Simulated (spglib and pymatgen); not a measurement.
# BaSn2: a form to analyse

BaSn₂: trigonal, a = 4.7138 Å, b = 4.7138 Å, c = 5.6435 Å, α = 90.00°, β = 90.00°, γ = 120.00°.

**Question.** Compute d for (3 -1 2) and (-1 2 1) and their interplanar angle.

**Answer.** d(3 -1 2) = 1.354 Å, d(-1 2 1) = 2.175 Å, angle between normals 94.6°; both lie in the zone [-1 -1 1].

**Question.** Compute d for (120) and (331) and their interplanar angle.

**Answer.** d(120) = 1.543 Å, d(331) = 0.778 Å, angle between normals 13.4°; both lie in the zone [2 -1 -3].

**Question.** Give the spacings of the planes (301) and (023) and the angle between them.

**Answer.** d(301) = 1.323 Å, d(023) = 1.383 Å, angle between normals 59.9°; both lie in the zone [-2 -9 6].

Coordinates from mp-567510 of the Materials Project (computed, not measured). (spglib and pymatgen; tolerance 0.01 Å.)
